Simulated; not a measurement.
Crystals of one structure type (NiAs type) and one family of elements, relaxed and computed with DFT-r²SCAN with PAW potentials.

| crystal | V (Å³/atom) | B₀ by P(V) fit (GPa) |
|---|---|---|
| GaAs | 19.11 | 78.8 |
| InP | 21.07 | 82.0 |
| GaSb | 23.82 | ? |
| InSb | 28.50 | 52.8 |

Task: Fit a straight line to ln B₀ against ln V and predict the withheld value.

Result: Least squares on the 3 shown rows: ln B₀ = -1.11 × ln V + (7.705), with a scatter of 6 %. For GaSb this gives 65.7. The run itself gave 59.5, further from the line than the scatter. But a line with two parameters through three points leaves little room for scatter, so that figure understates the uncertainty, and the miss doesn't show that GaSb is a special case.

Typed or built starts, not in the databases checked: GaAs, NiAs type; InP, NiAs type; GaSb, NiAs type; InSb, NiAs type. Not the usual ambient phase: GaAs, NiAs type; InP, NiAs type; GaSb, NiAs type; InSb, NiAs type. All cells were relaxed under the symmetry of their starts (and spin orders); stability against distortions was not tested throughout. Scalar-relativistic: spin–orbit coupling is off unless named, which matters more the heavier the elements.

Potentials: the later of the program's two PAW sets.
